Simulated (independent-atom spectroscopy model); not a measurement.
# LiNbO₃: photoelectron survey

Material: LiNbO₃, density 4.65 g/cm³ (nominal value). Simulated without chemical shifts from Dirac-Slater cross sections, dipole angular factors and TPP-2M paths; analyser transmission is flat. The TPP-2M gap parameter is 3.8 eV. At this photon energy non-dipole terms are ignored and TPP-2M is extrapolated. Listed are full shells bound by more than 14 eV, with kinetic energy above 150 eV and area above 1 % of the strongest (a doublet is listed only if both partners pass the cuts on binding and kinetic energy, and then whole if its stronger partner passes 1 %); Auger lines and the 2s levels of N, O and F are left out, and shallow levels are bands in real solids.

Input settings:

```yaml
task: "xps"
elements: ["Li", "Nb", "O"]
counts: [1, 1, 3]
density: 4.65   # g/cm^3
photon_energy: 2984.3   # eV
source_analyser_angle: 54.7   # deg
valence_electrons: 24
tpp_gap_parameter: 3.8   # eV
```

Conditions: photon energy 2984.3 eV, 54.7° between source and analyser.

Peaks as binding energy (eV) (assignment, relative intensity): 30.8 (Nb 4p3/2, 5.5), 32.6 (Nb 4p1/2, 3.0), 56.4 (Nb 4s, 3.7), 202.3 (Nb 3d5/2, 15.8), 205.0 (Nb 3d3/2, 11.0), 360.6 (Nb 3p3/2, 37.0), 376.1 (Nb 3p1/2, 19.6), 466.6 (Nb 3s, 19.5), 532.0 (O 1s, 35.8), 2371.0 (Nb 2p3/2, 100.0), 2465.0 (Nb 2p1/2, 47.4), 2698.0 (Nb 2s, 19.1).

No peak is listed for Li: its lines are not excited, lie outside the range or fall under the cut.
